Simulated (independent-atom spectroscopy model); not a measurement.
Calculated: angle-resolved photoelectron peak ratio of a uniform film on a substrate, with effective attenuation lengths from TPP-2M inelastic mean free paths (nominal band gaps) corrected for elastic scattering by the single-scattering albedo, Dirac-Hartree-Slater cross sections, magic-angle geometry in the dipole approximation. Angles are from the surface normal. Film HfN (13.6 g/cm³) on Si (2.33 g/cm³), photon energy 1486.7 eV, peaks Hf 4d5/2 (film) and Si 2s (substrate).

Attenuation lengths: 1.46 nm for the film peak in the film, 1.51 nm for the substrate peak in the film and 2.75 nm in the substrate.

Question: The model is R = R∞·[1 − exp(−d/(L_f cos θ))]/exp(−d/(L_s cos θ)), with L_f and L_s the lengths of the film and substrate peaks in the film, and R∞ = 4.173 the ratio of the two bulk signals. How thick is the film?

```
emission angle (°)  film/substrate ratio
                 0                  68.0
                10                  71.2
                20                  82.4
                30                   108
                40                   167
                45                   230
```

Answer: d = 4.3 nm. At normal emission 1 − exp(−d/L_f) = 0.948 and exp(−d/L_s) = 0.0582, which gives R ≈ 68.0.
